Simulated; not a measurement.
# 113In NMR of the central transition in InSe

Cell: a structure deposited in the COD, its atoms then relaxed with PBE in this cell.

```cif
data_InSe
_symmetry_space_group_name_H-M 'P6_3/mmc'
_symmetry_Int_Tables_number 194
_cell_length_a 4.0500
_cell_length_b 4.0500
_cell_length_c 16.9300
_cell_angle_alpha 90.000
_cell_angle_beta 90.000
_cell_angle_gamma 120.000
loop_
_atom_site_label
_atom_site_type_symbol
_atom_site_symmetry_multiplicity
_atom_site_Wyckoff_symbol
_atom_site_fract_x
_atom_site_fract_y
_atom_site_fract_z
In In 4 f 0.3333 0.6667 0.1673
Se Se 4 f 0.3333 0.6667 0.5918
```

One atom of each set is listed.

All values are calculated (DFT, r2SCAN, plane waves and PAW, scalar-relativistic, 500 eV cutoff, Γ-centred 13×13×3 k-points, Fermi–Dirac smearing 0.05 eV), not measured.

113In has I = 9/2 and Q = 761.0 mb (Pyykkö 2018); at 7.05 T its Larmor frequency is ν₀ = 66.0 MHz (from the bare nuclear moment; shielding lowers the observed one by a per cent or two). Only the quadrupole interaction is simulated: positions count from each site's isotropic chemical shift, and shift anisotropy, dipolar and J coupling are left out.

Simulated pattern of one In site (static powder, Gaussian broadening 100 kHz):

(offset (kHz), height): (-3619.6, 0), (-3470.8, 0), (-3322.0, 66), (-3173.2, 100), (-3024.4, 59), (-2875.6, 48), (-2726.9, 41), (-2578.1, 36), (-2429.3, 34), (-2280.5, 31), (-2131.7, 30), (-1982.9, 28), (-1834.2, 28), (-1685.4, 26), (-1536.6, 26), (-1387.8, 25), (-1239.0, 25), (-1090.2, 24), (-941.5, 24), (-792.7, 24), (-643.9, 23), (-495.1, 24), (-346.3, 23), (-197.5, 23), (-48.8, 23), (100.0, 18), (248.8, 19), (397.6, 19), (546.4, 20), (695.2, 21), (843.9, 22), (992.7, 23), (1141.5, 26), (1290.3, 29), (1439.1, 33), (1587.9, 42), (1736.6, 71), (1885.4, 47), (2034.2, 0), (2183.0, 0)

Problem. Which |C_Q| and η does the pattern imply?

Solution. The pattern spans 5131 kHz before broadening and its centre of gravity is at -985 kHz, which fixes P_Q; the places of the horns and steps fix η. That gives P_Q = 216 MHz, |C_Q| = 216 MHz and η = 0.00. The sign of C_Q can't be read from the pattern.

An axis of threefold or higher order runs through In, so V_zz lies along it and η is zero.

Without spin–orbit coupling (the program notes it for In) the gradients can shift by some per cent, and by up to a factor of two, as the program warns.

The run took 50 s of wall time (49 s of CPU time) and 1.3 GiB at its peak, on 1 thread of Intel Xeon 6975P-C (Granite Rapids) (x86_64; 16 cores open to the job, memory cap 3.0 GiB, no GPU), a shared host with a load of 0.5 a core.
